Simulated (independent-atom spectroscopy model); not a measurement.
## NbPd₃: neutron scattering length density

Material: NbPd₃, density 11.48 g/cm³ (from a cell in the Crystallography Open Database). Calculated from tabulated bound coherent scattering lengths (real part) and cross sections, with absorption scaled as 1/v; nuclear scattering only.

Input settings:

```yaml
task: "neutron"
elements: ["Nb", "Pd"]
counts: [1, 3]
density: 11.48   # g/cm^3
wavelength: 1.798   # A
hydrogen: "none present"
```

Wavelength 1.798 Å.

- Scattering length density: 4.16 × 10⁻⁶ Å⁻²
- Critical q: 0.0145 Å⁻¹
- Absorption coefficient: 0.367 cm⁻¹
- Incoherent coefficient: 0.00472 cm⁻¹
- N × coherent cross section (no crystal structure): 0.326 cm⁻¹
- 1/e length, absorption and incoherent: 26.9 mm
- X-ray scattering length density at Cu Kα (rₑNΣf₁, Henke): 84.8 × 10⁻⁶ Å⁻²
